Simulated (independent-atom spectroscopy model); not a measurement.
**Data sheet for CsAgF₃ from an independent-atom model**

Density 5.513 g/cm³ (from a cell in the Crystallography Open Database); formula mass 298 g/mol; mass fractions Cs 44.6 %, Ag 36.2 %, F 19.1 %.

**Photoelectron survey.** Simulated survey. Each area is atoms × Dirac-Hartree-Slater cross section × dipole angular factor (unpolarised light) × TPP-2M mean free path, with flat transmission and tabulated elemental binding energies, so there are no chemical shifts. The TPP-2M gap parameter is set to 0, which shortens the paths if the solid is an insulator. At this photon energy non-dipole terms are ignored and TPP-2M is extrapolated. Listed are full shells bound by more than 14 eV, with kinetic energy above 150 eV and area above 1 % of the strongest (a doublet is listed only if both partners pass the cuts on binding and kinetic energy, and then whole if its stronger partner passes 1 %); Auger lines and the 2s levels of N, O and F are left out, and shallow levels are bands in real solids.

Conditions: photon energy 5414.7 eV, 54.7° between source and analyser.

Peaks as binding energy (eV) (assignment, relative intensity): 22.7 (Cs 5s, 1.1), 58.3 (Ag 4p3/2, 4.9), 63.7 (Ag 4p1/2, 2.8), 77.5 (Cs 4d5/2, 4.7), 79.8 (Cs 4d3/2, 3.4), 97.0 (Ag 4s, 3.8), 161.3 (Cs 4p3/2, 11.0), 172.4 (Cs 4p1/2, 6.1), 232.3 (Cs 4s, 6.6), 368.3 (Ag 3d5/2, 9.6), 374.0 (Ag 3d3/2, 6.8), 573.0 (Ag 3p3/2, 28.2), 603.8 (Ag 3p1/2, 15.5), 685.4 (F 1s, 20.3), 719.0 (Ag 3s, 17.6), 726.6 (Cs 3d5/2, 25.2), 740.5 (Cs 3d3/2, 18.1), 1003.0 (Cs 3p3/2, 47.9), 1071.0 (Cs 3p1/2, 26.3), 1211.0 (Cs 3s, 24.1), 3351.0 (Ag 2p3/2, 100.0), 3524.0 (Ag 2p1/2, 52.0), 3806.0 (Ag 2s, 35.4).

**X-ray fluorescence.** Simulated primary fluorescence of a thick homogeneous sample (Sherman equation, xraylib cascade cross sections); no secondary enhancement or detector response. Only a fixed set of main lines is modelled (Kα, Kβ; from Sc Lℓ, Lη, Lα, Lβ1-4,6,15, Lγ1-3; from Gd Mα and Mβ, which are rough), and Siegbahn partners within 80 eV are merged at their weighted mean. Lines under 1 keV or 0.3 % are left out.

Conditions: 30 keV photons, incidence 45°, take-off 45° from the surface.

```csv
energy (keV),assignment,relative intensity,depth (μm)
2.984,"Ag Lα1,2",0.39,2.0
21.990,Ag Kα2,52.4,39
22.163,Ag Kα1,100.0,40
24.932,"Ag Kβ1,3",31.0,45
25.456,Ag Kβ2,5.4,46
```

The depth is the 1/e sampling depth of each line in this geometry.

**Electron-excited X-ray lines.** Calculated thin-foil intensities (RBEB ionisation, xraylib yields and rates) for an ideal detector. Only a fixed set of main lines is modelled (Kα, Kβ; from Sc Lℓ, Lη, Lα, Lβ1-4,6,15, Lγ1-3; from Gd Mα and Mβ, which are rough), and Siegbahn partners within 80 eV are merged at their weighted mean. Lines under 0.5 % are left out.

Conditions: 200 keV beam, spectrum up to 40 keV.

```
energy (keV)  assignment  relative intensity
       0.677     F Kα1,2               100.0
       2.634       Ag Lℓ                 2.2
       2.806       Ag Lη                0.66
       2.984    Ag Lα1,2                58.8
       3.151      Ag Lβ1                22.4
       3.223    Ag Lβ3,4                 5.5
       3.348   Ag Lβ2,15                 5.4
       3.520      Ag Lγ1                 2.1
       3.747    Ag Lγ2,3                0.99
       3.795       Cs Lℓ                 2.0
       4.142       Cs Lη                0.66
       4.285    Cs Lα1,2                53.1
       4.620      Cs Lβ1                23.7
       4.690    Cs Lβ3,4                 9.4
       4.935   Cs Lβ2,15                 8.1
       5.281      Cs Lγ1                 3.7
       5.549    Cs Lγ2,3                 2.1
      21.990      Ag Kα2                 6.9
      22.163      Ag Kα1                13.1
      24.932    Ag Kβ1,3                 3.6
      25.456      Ag Kβ2                0.61
      30.625      Cs Kα2                 4.1
      30.973      Cs Kα1                 7.6
      34.964    Cs Kβ1,3                 2.2
```
